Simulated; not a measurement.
Input file for the unnamed code:

Unnamed-code input:
```yaml
crystal:
  lattice:
    - [2.5671115252, 1.4821225301, 4.6088788012]
    - [-2.5671115252, 1.4821225301, 4.6088788012]
    - [0.0, -2.9642450602, 4.6088788012]
  atoms:
    - { symbol: Li, position: [0.706743904, 0.706743904, 0.706743904] }
    - { symbol: Li, position: [0.206743904, 0.206743904, 0.206743904] }
    - { symbol: Nb, position: [0.9890878456, 0.9890878456, 0.9890878456] }
    - { symbol: Nb, position: [0.4890878456, 0.4890878456, 0.4890878456] }
    - { symbol: O, position: [0.878335591, 0.2689603403, 0.6274942009] }
    - { symbol: O, position: [0.6274942009, 0.878335591, 0.2689603403] }
    - { symbol: O, position: [0.2689603403, 0.6274942009, 0.878335591] }
    - { symbol: O, position: [0.7689603403, 0.378335591, 0.1274942009] }
    - { symbol: O, position: [0.378335591, 0.1274942009, 0.7689603403] }
    - { symbol: O, position: [0.1274942009, 0.7689603403, 0.378335591] }
kpoints:
  mp_grid: { grid: [7, 7, 7] }
  band_path:
    path:
      - [[0.0, 0.0, 0.0], [0.5, 0.5, 0.5], [0.7643909356, 0.2356090644, 0.5]]  # Γ-T-H_2
      - [[0.5, -0.2356090644, 0.2356090644], [0.5, 0.0, 0.0], [0.0, 0.0, 0.0], [0.3678045322, -0.3678045322, 0.0]]  # H_0-L-Γ-S_0
      - [[0.6321954678, 0.0, 0.3678045322], [0.5, 0.0, 0.5], [0.0, 0.0, 0.0]]  # S_2-F-Γ
      - [VBM, CBM]
    npoints: 16
basis: { xc_grid: 2 }
hamiltonian:
  xc: pbesol
  pseudopotentials: { paw: { folder: ./paw }, kind: paw }
scf:
  n_extra_bands: 20
  convergence: { dr2_threshold: 0.0000000001 }
  occupations: { method: fixed }
checkpoint: { write: static.run }
output:
  forces: true
  stress: true
  eigenvalues: true
  cutoff_correction: 700 eV
  dos:
    e_range: [-15.0, 12.0]
    de: 0.05
    nscf_kmesh: { grid: [10, 10, 10] }
    projected: { site_lists: { cell: [Li, Nb, O] } }
```

Output (shortened):

```
Pseudopotentials: kind: paw
Pseudopotential: Li, paw, valence charge 3
Pseudopotential: Nb, paw, valence charge 13
Pseudopotential: O, paw, valence charge 6
Functional definition: PBEsol
Crystal: 10 atoms, lattice volume = 105.214 Å³
Basis set: ecut = 420 eV, 2079 PW (Γ), exchange–correlation on 80×80×80 points (8 copies of the dense FFT grid, shifted against one another)
Bands: 54, of which v1, the nominal top of the filled ones, is band 34 counted from 1 (33 counted from 0)
Symmetry: 6 space group operations
Space group: R3c (ITA 161), of the structure as read, at distance tolerance 4.7e-5 Å
k-points: 44 of 343 (time reversal used)
PAW frozen core: Nb, regenerated for the run's functional, and the local potential with it
PAW frozen core: O, regenerated for the run's functional, and the local potential with it
Initial density: superposition of atomic densities (chi_scale 0.1, normalization cell, long waves kept (reshape's long-wave potential 0.00 eV rms))
Initial wavefunctions: pseudopotential atomic-orbital guess
Eigensolver: davidson
Functional: x = pbesol(κ = 0.804, μ = 0.12345679012345678), c = pbesol(β = 0.046)
SCF iter   1: F=—  HF=-12774.325187 eV  |F-HF|=—  |Δ(HF+E_count)|=         —  Δρ=8.49e-2  dr2=7.81e0  ethr=3.10e-3  ⟨swp⟩=4.0  Hψ=8335  notcnv=0  defer=651
all-band conjugate gradients solve this SCF's bands
preconditioner: auto → Resta (q_TF=auto, 2.537 Å⁻¹)
SCF iter   2: F=—  HF=-12773.089870 eV  |F-HF|=—  |Δ(HF+E_count)|=    1.24e0  Δρ=4.69e-2  dr2=1.02e0  ethr=3.10e-3  ⟨swp⟩=2.0  Hψ=4074  notcnv=0  defer=616
SCF iter   3: F=—  HF=-12772.966413 eV  |F-HF|=—  |Δ(HF+E_count)|=   1.23e-1  Δρ=2.11e-2  dr2=2.95e-1  ethr=1.49e-3  ⟨swp⟩=2.0  Hψ=2683  notcnv=0  defer=758
SCF iter   4: F=—  HF=-12772.958390 eV  |F-HF|=—  |Δ(HF+E_count)|=   8.02e-3  Δρ=8.77e-3  dr2=4.90e-2  ethr=4.33e-4  ⟨swp⟩=2.0  Hψ=1858  notcnv=0  defer=784
SCF iter   5: F=—  HF=-12772.960741 eV  |F-HF|=—  |Δ(HF+E_count)|=   2.35e-3  Δρ=2.04e-3  dr2=3.39e-3  ethr=7.20e-5  ⟨swp⟩=3.0  Hψ=3342  notcnv=0  defer=791
SCF iter   6: F=—  HF=-12772.961060 eV  |F-HF|=—  |Δ(HF+E_count)|=   3.19e-4  Δρ=3.12e-4  dr2=1.13e-4  ethr=4.99e-6  ⟨swp⟩=2.0  Hψ=2646  notcnv=0  defer=791
SCF iter   7: F=—  HF=-12772.961091 eV  |F-HF|=—  |Δ(HF+E_count)|=   3.13e-5  Δρ=4.69e-5  dr2=2.48e-6  ethr=1.66e-7  ⟨swp⟩=2.0  Hψ=2651  notcnv=0  defer=607
SCF iter   8: F=—  HF=-12772.961088 eV  |F-HF|=—  |Δ(HF+E_count)|=   3.71e-6  Δρ=6.69e-6  dr2=5.61e-8  ethr=3.65e-9  ⟨swp⟩=2.3  Hψ=3566  notcnv=0  defer=607
SCF iter  10: F=-12772.961088 eV  HF=-12772.961088 eV  |F-HF|=2.00e-11  |Δ(HF+E_count)|=   1.50e-9  Δρ=2.33e-7  dr2=4.35e-11  ethr=1.00e-12  ⟨swp⟩=10.6  Hψ=14486  notcnv=0
SCF 1 converged in 10 iterations: F = -12772.961088 eV  dr2 = 4.35e-11
NSCF: frozen V_eff on 32 k-points
NSCF: frozen V_eff on 32 k-points
NSCF: frozen V_eff on 32 k-points
NSCF: frozen V_eff on 32 k-points
NSCF: frozen V_eff on 32 k-points
NSCF: frozen V_eff on 25 k-points
NSCF: frozen V_eff on 6 k-points
NSCF: frozen V_eff on 26 k-points
NSCF: frozen V_eff on 14 k-points
NSCF: frozen V_eff on 26 k-points
NSCF: frozen V_eff on 12 k-points
NSCF: frozen V_eff on 22 k-points
NSCF: frozen V_eff on 11 k-points
NSCF: frozen V_eff on 10 k-points
NSCF: frozen V_eff on 4 k-points
NSCF: frozen V_eff on 132 k-points
NSCF: frozen V_eff on 116 k-points
SCF converged after 10 iterations
Free energy (F): -12772.961088 eV
Harris-Foulkes:  -12772.961088 eV  (|F-HF|=2.00e-11)
Internal energy: -12772.961088 eV  (E = F + TS)
E sigma→0 (E₀):  -12772.961088 eV
Estimated correction to a cutoff of 700 eV: -0.022942 eV
Fermi energy:    7.236549 eV
--- Per-component energies (eV) ---
  E_band       = -520.158781
  E_kinetic    = 1789.914870
  E_local      = -4158.996274  (includes V_loc(G=0)·N_el)
  E_nonlocal   = 458.402475
  E_hartree    = 1442.940225
  E_xc         = -773.140280
  E_vxc        = -969.864036  (∫ρ·V_xc dr)
  E_paw        = -7035.767704  (= ΣΔE_a)
  E_vpaw       = -525.501498  (= ΣTr[D̂ρ^β])
  E_aug_tail   = 0.005283  (compensation charges beyond the density's cutoff)
  E_ewald      = -4496.908830
  E_core_change = 0.589147  (= ΣΔE_core)
  E_smearing   =  0.000000  (= −TS)
  E_closure    = 0.000000  (closes the sum)
  Σ components = -12772.961088   (vs F -12772.961088, Δ=0.00e0)
  [band-id]    e_kinetic+e_local+e_nonlocal+2·e_hartree+e_vxc+e_vpaw+e_augmentation_tail = -520.158729   (vs E_band -520.158781, Δ=5.22e-5)
--- Forces (eV/Å), atoms counted from 1 ---
  atom   1  Li     0.00000000     0.00000000     0.00003729
  atom   2  Li     0.00000000     0.00000000     0.00003729
  atom   3  Nb     0.00000000     0.00000000    -0.00034840
  atom   4  Nb     0.00000000     0.00000000    -0.00034840
  atom   5  O     -0.00001325    -0.00062378     0.00010347
  atom   6  O      0.00054683     0.00030041     0.00010347
  atom   7  O     -0.00053358     0.00032337     0.00010347
  atom   8  O      0.00001325    -0.00062378     0.00010347
  atom   9  O     -0.00054683     0.00030041     0.00010347
  atom  10  O      0.00053358     0.00032337     0.00010347
  max |Σ_I F_I| component: 1.38e-6 eV/Å
--- Stress (GPa, compression-positive) ---
       -0.011162       0.000000       0.000000
        0.000000      -0.011162       0.000000
        0.000000       0.000000      -0.009658
  P = ⅓ Tr σ = -0.0107 GPa (-0.107 kbar)
  The stress holds the Pulay correction. Without it, at fixed plane waves, as pw.x and ABINIT print it: P = -0.4262 GPa
  The stress includes an estimate of the error left by incomplete SCF convergence (largest component  0.0000 GPa; it does not cover the PAW one-centre terms).
--- Band table (eV; the first three rows and the last of 44) ---
  k-point 0: bands = ["-46.7517", "-46.7362", "-34.5991", "-34.5960", "-23.1283", "-23.1283", "-23.0481", "-22.9620", "-22.9620", "-22.8514", "-9.6805", "-8.9967", "-8.9967", "-8.0394", "-7.8224", "-7.8224", "2.7344", "2.7344", "2.9035", "2.9891", "2.9891", "3.9310", "5.1105", "5.1643", "5.1643", "5.9615", "6.3795", "6.3795", "6.5620", "6.5620", "6.5713", "6.7365", "7.2228", "7.2228", "10.7660", "10.7660", "11.2189", "12.3908", "12.3908", "12.6352", "14.4537", "15.0244", "15.0244", "17.3100", "17.3100", "17.5778", "19.9322", "20.2709", "20.2709", "20.4167", "20.9658", "20.9658", "21.9945", "22.0214"]
  k-point 1: bands = ["-46.7509", "-46.7369", "-34.5989", "-34.5961", "-23.1216", "-23.1205", "-23.0382", "-22.9715", "-22.9707", "-22.8611", "-9.5971", "-8.9501", "-8.9479", "-8.0971", "-7.9062", "-7.8911", "2.6670", "2.7510", "3.0272", "3.1917", "3.2039", "3.9700", "4.8727", "4.9507", "5.0244", "5.9450", "6.1981", "6.3880", "6.4303", "6.6929", "6.7261", "6.8211", "7.1120", "7.1509", "10.8102", "10.8203", "11.2150", "12.3708", "12.5168", "12.5662", "14.7071", "14.9786", "15.0823", "17.2425", "17.2671", "17.8011", "19.4914", "19.8430", "20.5009", "20.5797", "20.6455", "20.9206", "21.9647", "22.2904"]
  k-point 2: bands = ["-46.7488", "-46.7391", "-34.5986", "-34.5966", "-23.1017", "-23.0985", "-23.0107", "-22.9975", "-22.9948", "-22.8884", "-9.3619", "-8.8195", "-8.8102", "-8.2755", "-8.1188", "-8.0739", "2.7395", "2.8978", "3.2582", "3.6007", "3.6795", "4.0914", "4.2910", "4.5796", "4.7254", "5.6303", "5.8806", "6.2400", "6.5607", "6.7201", "6.7652", "6.8558", "7.0149", "7.1587", "10.8532", "11.0107", "11.4789", "12.0792", "12.5053", "12.5425", "15.0338", "15.3051", "15.3866", "17.0760", "17.1024", "18.1896", "18.8977", "19.2496", "19.9348", "20.5196", "20.9646", "20.9952", "22.1926", "22.8573"]
  k-point 43: bands = ["-46.7444", "-46.7435", "-34.5977", "-34.5975", "-23.0926", "-23.0697", "-23.0347", "-23.0241", "-22.9456", "-22.9266", "-9.0256", "-8.9064", "-8.5319", "-8.4907", "-8.3684", "-8.2220", "3.2080", "3.4582", "3.5291", "3.7147", "3.8505", "4.2721", "4.3460", "4.3965", "4.7373", "4.8303", "5.2187", "5.5723", "6.4141", "6.4466", "6.7768", "6.8219", "6.9214", "7.0125", "11.6563", "11.7192", "11.9380", "12.1521", "12.2414", "12.2582", "15.4305", "15.7126", "16.0602", "16.2235", "16.5601", "16.8274", "19.7483", "19.8549", "20.5440", "20.7815", "20.8672", "21.0739", "22.8913", "23.2289"]
  band table: 54 of 54 bands, residual norms ≤ 1.0e-3 eV
```

Cost: about 3 core-minutes (a rough figure) on shared cores.

Symmetry was held in the PBEsol relaxation. No spin polarisation was allowed. Scalar-relativistic: spin–orbit coupling is off unless named, which matters more the heavier the elements.

Potentials: the earlier of the program's two PAW sets. The files were generated under PBE; for other functionals the program regenerates the frozen cores, and for LDA and PBEsol the local potential too.

The unnamed code is a plane-wave DFT program.
